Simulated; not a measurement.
A trial cell of FeCo was relaxed with PBE (plane waves to 420 eV, PAW, scalar-relativistic).

Before: I2₁3 (No. 199), cI16; a = 5.167 Å, b = 5.167 Å, c = 5.167 Å, α = 90.00°, β = 90.00°, γ = 90.00°.

After relaxation:

Simulated powder pattern, Cu Kα, λ = 1.54184 Å (kinematic, ideal powder, no thermal factors, no anomalous dispersion; the 24 strongest lines at most, above 1 %, up to 2θ = 90°):

```tsv
2θ (°)	I/Imax (%)
45.07	100
65.63	15
83.17	28
```

Q: Identify the relaxed structure from its pattern: crystal system, space group and cell.

A: Cubic, Pm-3m (No. 221), cP2, CsCl type; a = b = c = 2.845 Å, α = β = γ = 90.00°. Sites: Co 1a (0.000, 0.000, 0.000); Fe 1b (0.500, 0.500, 0.500).

Q: Index the strongest lines.

A: 31.44° (100), 45.07° (110), 65.63° (200), 74.59° (210), 83.17° (211).

Spin state reached: ferromagnetic (net 2.27 μB/atom), from parallel starting moments; other spin orders were not run from this start.

The run could not lose the symmetry of its start.
